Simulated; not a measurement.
# RaF2 and the effect of spin-orbit coupling

The cell as given:

```xyz
3
Lattice="0.0000 3.1840 3.1840 3.1840 0.0000 3.1840 3.1840 3.1840 0.0000" Properties=species:S:1:pos:R:3 pbc="T T T"
Ra    0.0000    0.0000    0.0000
F     4.7760    4.7760    4.7760
F     1.5920    1.5920    1.5920
```

Kept alike: task relaxation of cell and atoms; functional PBEsol; k mesh 5 × 5 × 5; occupations fermi-dirac, width 0.05 eV. Program: an electronic-structure code, potentials by row: all-electron LAPW, scalar-relativistic (off); all-electron LAPW, relativistic spinors (on). The mesh is that of the run's cell of 3 atoms.

```csv
spin-orbit coupling,volume (Å³/atom)
off,21.120
on,21.095
```

The relaxations keep at least the cell's symmetry (Fm-3m). Relaxations stop with a little pressure left, so the last digits of a volume or edge aren't settled.

What does spin-orbit coupling change here?

The volume runs from 21.095 (on) to 21.120 Å³/atom (off).

Wall-clock times with 3 atoms in the input: PBEsol cell relaxation, 5.2 s; PBEsol cell relaxation with spin-orbit coupling, 29 s. They ran on 2 threads of Intel Xeon 6975P-C (Granite Rapids). Each time covers all that its run computed. The hosts were shared, and the program was a development build.
